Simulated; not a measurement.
Be (bcc (W type), Im-3m) is relaxed with plane-wave PAW PBEsol. What lattice parameters of the conventional cell result?

a = 2.492 Å.

The first step of the workflow began from a Materials Project structure, measured or hypothetical; the Crystallography Open Database copy checked does not list it. It is not the phase usual at ambient conditions (space group No. 194). Symmetry was held in the PBEsol relaxation; its stability against distortions is not shown here.

Potentials: the earlier of the program's two PAW sets. The files were generated under PBE; for other functionals the program regenerates the frozen cores, and for LDA and PBEsol the local potential too.
